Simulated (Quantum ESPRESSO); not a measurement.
pw.x input (Quantum ESPRESSO 7.5; PBE, PseudoDojo standard norm-conserving files, scalar-relativistic):

```
&CONTROL
  calculation = 'scf'
  pseudo_dir = './pseudo'
  outdir = './out'
  tprnfor = .true.
  tstress = .true.
/
&SYSTEM
  ibrav = 0
  nat = 3
  ntyp = 2
  ecutwfc = 80.0
  ecutrho = 320.0
  occupations = 'smearing'
  smearing = 'fd'
  degauss = 0.002
  nbnd = 17
  assume_isolated = '2D'
/
&ELECTRONS
  conv_thr = 3e-10
/
ATOMIC_SPECIES
S 32.0600 S.upf
Mo 95.9500 Mo.upf
CELL_PARAMETERS angstrom
  3.154295696094   0.000000000000   0.000000000000
 -1.577147848047   2.731700203865   0.000000000000
  0.000000000000   0.000000000000  16.100000000000
ATOMIC_POSITIONS crystal
S   0.666666667000   0.333333333000  -0.097365047100
S   0.666666667000   0.333333333000   0.097365047100
Mo   0.000000000333   0.000000000000   0.000000000000
K_POINTS automatic
12 12 1 0 0 0
```

End of the output:

```
     total energy              =    -184.76664895 Ry
     estimated scf accuracy    <       0.00000021 Ry
     total energy              =    -184.76664898 Ry
     estimated scf accuracy    <          1.3E-09 Ry
     total energy              =    -184.76664899 Ry
     estimated scf accuracy    <          1.1E-09 Ry
[...]
     the Fermi energy is    -4.7799 ev
!    total energy              =    -184.76664899 Ry
     estimated scf accuracy    <          1.1E-10 Ry
     smearing contrib. (-TS)   =      -0.00000000 Ry
     internal energy E=F+TS    =    -184.76664899 Ry
     The total energy is F=E-TS. E is the sum of the following terms:
     one-electron contribution =   -1426.17637063 Ry
     hartree contribution      =     708.74291483 Ry
     xc contribution           =     -33.24170425 Ry
     ewald contribution        =     565.90851107 Ry
     convergence has been achieved in  11 iterations
     Forces acting on atoms (cartesian axes, Ry/au):
     atom    1 type  1   force =     0.00000000    0.00000000   -0.00417859
     atom    2 type  1   force =     0.00000000    0.00000000    0.00417859
     atom    3 type  2   force =     0.00000000    0.00000000    0.00000000
     Total force =     0.005909     Total SCF correction =     0.000028
```
In a gapped system the printed Fermi energy is only some level inside the gap.

Spin-orbit coupling is not included.

Geometry relaxed with PBE+D3(BJ).
